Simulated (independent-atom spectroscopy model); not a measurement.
Simulated: specular X-ray reflectivity by Parratt recursion with Névot-Croce roughness and Henke factors; no beam divergence or background; θ is the grazing angle of incidence, not 2θ. Photon energy 6930.3 eV (λ = 1.7890 Å).

**Question.** A film of CuO lies on GaAs (density 5.32 g/cm³, roughness 0.22 nm). What thickness, density and surface roughness give this curve?

```csv
θ (°),log₁₀ R
0.1,-0.01
0.15,-0.01
0.2,-0.01
0.25,-0.02
0.3,-0.02
0.35,-0.05
0.4,-0.28
0.45,-0.93
0.5,-1.42
0.55,-1.42
0.6,-1.59
0.65,-1.93
0.7,-2.22
0.75,-2.22
0.8,-2.22
0.85,-2.35
0.9,-2.61
0.95,-2.82
1,-2.81
1.05,-2.77
1.1,-2.83
1.15,-3.02
1.2,-3.24
1.25,-3.29
1.3,-3.22
1.35,-3.21
1.4,-3.32
1.45,-3.52
1.5,-3.66
1.55,-3.63
1.6,-3.56
1.65,-3.59
1.7,-3.73
1.75,-3.92
1.8,-3.98
1.85,-3.90
1.9,-3.86
1.95,-3.92
2,-4.08
2.05,-4.23
2.1,-4.23
2.15,-4.14
2.2,-4.13
2.25,-4.21
2.3,-4.38
2.35,-4.49
2.4,-4.44
2.45,-4.36
2.5,-4.37
2.55,-4.48
```

**Answer.** The curve was made with thickness 17.7 nm, density 6.03 g/cm³ and roughness 0.13 nm. In a fit the fringe spacing fixes the thickness, the fringe contrast, and the critical angle where the film's is the higher one, the density, and the decay at high angle the roughness. Three successive clear minima on this grid, from 1.8° to 2.35°, give λ/(2Δsin θ) ≈ 19 nm without a refraction correction.
